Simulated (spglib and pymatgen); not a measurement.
GdN structure problem

An unreduced description of a crystal follows.

```xyz
2
Lattice="-1.9340 -1.2052 2.6818 2.6403 -0.8872 -5.4218 -1.1324 0.2706 8.5413" Properties=species:S:1:pos:R:3 pbc="T T T"
Gd    -0.9984    -0.9422     4.3409
N     -0.4322    -1.0775     0.0702
```

Q: Determine the space group and list the independent atoms.

A: Cubic, point group m-3m, Pearson symbol cF8, rock salt structure; the primitive cell holds 2 atoms. Sites, in one of the equivalent choices of origin:

Space group Fm-3m (No. 225); a = b = c = 4.977 Å, α = β = γ = 90.00°

| atom | site | symmetry | x | y | z |
|---|---|---|---|---|---|
| Gd | 4a | m-3m | 0.0000 | 0.0000 | 0.0000 |
| N | 4b | m-3m | 0.5000 | 0.5000 | 0.5000 |

Structure: Materials Project mp-940, relaxed with DFT. Worked out with spglib and pymatgen to 0.01 Å.
